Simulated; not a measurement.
CmAs (antiNiAs structure)

Level of theory: DFT, PBEsol, scalar-relativistic, collinear spin; plane waves to 420 eV with PAW datasets, Γ-centred 10×10×6 mesh, 0.05 eV Gaussian smearing. The datasets are the program's generated set soft_2.

```yaml
crystal:
  lattice:
    - [4.05975, 0.00000, 0.00000]
    - [-2.02988, 3.51585, 0.00000]
    - [0.00000, 0.00000, 6.90576]
  atoms:
    - { symbol: Cm, position: [0.33333, 0.66667, 0.25000] }
    - { symbol: Cm, position: [0.66667, 0.33333, 0.75000] }
    - { symbol: As, position: [0.00000, 0.00000, 0.00000] }
    - { symbol: As, position: [0.00000, 0.00000, 0.50000] }
```

The start was a prototype's sites filled with these elements. The Crystallography Open Database lists the compound in space group Fm-3m (rock salt), so this is a trial structure.

Magnetic state: ferromagnetic, site spin moments Cm 6.65; As -0.09 μB.

The run above is the reference. The same cell was run again with other input settings; several of them aren't fit for production, so the rows show the settings' effect and aren't properties of the material.

```tsv
keys changed	outcome	ΔE (meV/atom)	P (GPa)	gap on the mesh (eV)	cell moment (μB)	largest force component (eV/Å)	SCF iterations	rough core-seconds	new warnings
none (reference)	converged	0.0	0.0	metal	13.96	0.000	–	–	–
```

ΔE is the energy with the smearing extrapolated to zero. It is left out where the change alters the Hamiltonian or the spin treatment. The varied runs start from atomic densities (corrected by the program's trained start where that serves), with the default search for lower states unless a row changes it, while the reference went on from a saved state, so a magnet may end in another state whatever the setting.

Question: What happens with these changes: scf.n_extra_bands: 4; basis.xc_grid: 4; scf.mixing.preconditioner: "kerker_dos"?

Answer: outcome refused, SCF iterations 0, rough core-seconds 0.3. Message: inconsistent input (scf.n_extra_bands): n_bands = 37 cannot host the net starting moment |Σ_I m_I| = 14.0000 μB: with N_el = 66 the majority spin channel must hold (N_el + |M|)/2 = 40.0000 electrons at no more than one per band — at least 40 bands (37 bands cap the reachable moment at 2·n_bands − N_el = 8.0000 μB); …

Question: What happens with these changes: hamiltonian.xc: "pbesol" → "lda"; scf.convergence.dr2_threshold: 0.0001?

Answer: outcome converged, P (GPa) -2.5, gap on the mesh (eV) metal, cell moment (μB) 13.92, largest force component (eV/Å) 0.000, SCF iterations 9, rough core-seconds 60, new warnings force scf threshold loose; stress scf threshold loose.

1 further run (cut off, refused for memory, with changed atoms or starts, or in doubt) is left out.

Of the reference: Without a U the 5f levels of Cm lie too near the Fermi level, so their share of the states there, and what hangs on it, is overstated. These numbers lack spin–orbit coupling. The run wasn't fully tested for a lower electronic state. Site moments are of spin, integrated over atomic spheres. Only parallel moments were tried, so the real magnetic order may be another.
